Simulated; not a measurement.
In LDA (plane waves, PAW), InAs in the wurtzite structure (P6_3mc) relaxes to a = 4.250 Å, c = 6.989 Å. In has 4 nearest neighbours from 2.61 Å (tetrahedral); As has 4 nearest neighbours from 2.61 Å (tetrahedral). Its formation energy from the elements is -0.20 eV/atom, with no fitted shifts.

Electronic character: no gap, with almost no states at the Fermi level (zero-gap or semimetallic).

The bulk modulus is 59.8 GPa. The highest mode at Γ lies at 6.52 THz.

The workflow started from a Materials Project entry (that database holds measured and hypothetical structures alike); the Crystallography Open Database copy checked does not list it. It is not the phase usual at ambient conditions (space group No. 216). The LDA relaxation kept the symmetry of its start; its stability against distortions is not shown here. As this level gives no gap, phonon frequencies hold no LO–TO term and depend on the k-mesh and smearing (Fermi–Dirac, 0.1 eV here). The references are the lowest solids computed at this level, not always the standard phases. Spin–orbit coupling is left out wherever it is not named.

Potentials: the later of the program's two PAW sets.
